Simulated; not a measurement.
According to r²SCAN (plane waves, PAW), C in the hexagonal phase (P6_3/mmc; C on 4e, C on 4f) relaxes to a = 2.510 Å, c = 8.280 Å. C on 4e has 4 nearest neighbours from 1.54 Å (tetrahedral); C on 4f has 4 nearest neighbours from 1.54 Å (tetrahedral).

The Kohn–Sham gap is 4.80 eV (indirect). The valence maximum lies at Γ and the conduction minimum on the Γ–M line, 82 % of the way from Γ (6 equivalent valleys). The screened hybrid HSE06 puts the gap at 5.72 eV. Electrons at the band edge weigh 0.20, 1.6, 2.0 mₑ (principal values).

An equation-of-state fit gives a bulk modulus of 451 GPa. The relaxed-ion elastic constants in GPa are C11 = 1220, C12 = 93.8, C13 = 32.4, C33 = 1290, C44 = 505. The elastic constants imply a Debye temperature near 2280 K. Perturbation theory gives ε∞ = 5.68 (xx = yy), 5.91 (zz). The phonon dispersion is stable (no imaginary branch). The highest mode at Γ lies at 1337 cm⁻¹.

The workflow started from a Materials Project entry (that database holds measured and hypothetical structures alike). Its sites differ from those of the usual phase in this space group: another stacking or structure type. Symmetry was held in the r²SCAN relaxation.

Potentials: the later of the program's two PAW sets.
